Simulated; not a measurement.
Starting cell, PbTe (rock salt):

```
PbTe
1.0
    0.00000     6.37986     6.37986
    3.18993     0.00000     3.18993
    3.18993     3.18993     0.00000
Te Pb
2 2
Direct
  0.25000   0.50000   0.50000
  0.75000   0.50000   0.50000
  0.00000   0.00000   0.00000
  0.50000   0.00000   0.00000
```

A phonon eigenvector at L = (0.5, 0.0, 0.0) is frozen into this cell: atom i moves by Q times the vector below, so Q is the largest atomic displacement, in Å. The cell is held. It is one choice among 2 degenerate patterns. (q is in reciprocal vectors of the primitive cell; the cell shown is doubled to hold the pattern.)

```csv
atom,x,y,z
Te1,-0.285,0.520,-0.805
Te2,0.285,-0.520,0.805
```

Atoms not listed stay in place.

Computed with LDA (plane waves to 420 eV, PAW, scalar-relativistic). k mesh 9×9×9 (Γ-centred), Fermi-Dirac smearing 0.05 eV. Energies are smeared free energies. PbTe was relaxed with its symmetry unable to fall. Spin-orbit coupling is left out, though Pb and Te are heavy. The relaxation of PbTe began in Pnma and ended in this group. ΔE is measured from the undisplaced structure.

| Q (Å) | ΔE (meV/cell) |
|---|---|
| -0.2800 | 374 |
| -0.2333 | withheld |
| -0.1867 | 165 |
| -0.1400 | 93 |
| -0.0933 | 41 |
| -0.0467 | 10 |
| 0.0000 | 0 |
| 0.0467 | 10 |
| 0.0933 | 41 |
| 0.1400 | 93 |
| 0.1867 | 165 |
| 0.2333 | withheld |
| 0.2800 | 374 |

### Question
Fit an even polynomial form (powers 2, 4) to the given rows and predict ΔE at Q = -0.2333.

### Answer
Least squares on the 11 given rows: ΔE = (4714)·Q² + (717.5)·Q⁴, in meV/cell with Q in Å; root-mean-square residual 0.2 meV/cell. At -0.2333 the fit gives 259 meV/cell; the calculation gives 259 meV/cell, the same to the digits shown. The quadratic term alone would give 257 meV/cell.

(For displaced atoms, the force is minus the slope of the energy, and its curvature is a force constant, which sets phonon frequencies.)
